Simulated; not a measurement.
Relaxed candidate structures of TiCo₃:

A. I4/mmm (No. 139), tI8; a = 3.5472 Å, b = 3.5472 Å, c = 7.1914 Å, α = 90.00°, β = 90.00°, γ = 90.00°; Co 2b (0.000, 0.000, 0.500); Co 4d (0.000, 0.500, 0.250); Ti 2a (0.000, 0.000, 0.000); ferrimagnetic in a cell of 4 atoms

B. Pm-3m (No. 221), cP4, Cu3Au type; a = b = c = 3.527 Å, α = β = γ = 90.00°; Ti 1a (0.000, 0.000, 0.000); Co 3c (0.000, 0.500, 0.500); non-magnetic

C. P6₃/mmc (No. 194), hP8; a = b = 5.0436 Å, c = 4.0787 Å, α = β = 90.00°, γ = 120.00°; Ti 2c (0.333, 0.667, 0.250); Co 6h (0.324, 0.162, 0.250); ferrimagnetic in a cell of 8 atoms

Question: Order them by energy per atom (lowest first) at the level PBEsol (plane waves to 420 eV, PAW, scalar-relativistic).

Answer: B (reference, the lowest among the structures calculated here), C (+0.04 eV/atom), A (+0.07 eV/atom)

2 runs with a doubtful electronic state, a coarser numerical grid, an end not at rest or a source that can't be used are left out. Each run could gain symmetry but not lose that of its start, so entries can be saddle points. From databases, or of a type measured for this composition: Pm-3m, cP4, Cu3Au type, non-magnetic; P6₃/mmc, hP8, ferrimagnetic in a cell of 8 atoms; the others are generated cells (placed on structure types, drawn at random, substituted or restacked) that were not matched to a known phase here. A and C are listed in the lowest spin state found for them. B is listed without moments; a weakly ferrimagnetic state of it (about 0.25 μB per Co) lies marginally lower, which leaves the order unchanged. Energies are at zero temperature and pressure, without zero-point motion. Spin states reached: ferrimagnetic, non-magnetic; non-magnetic ones ran without spin or lost their moments; spin orders were not searched systematically.
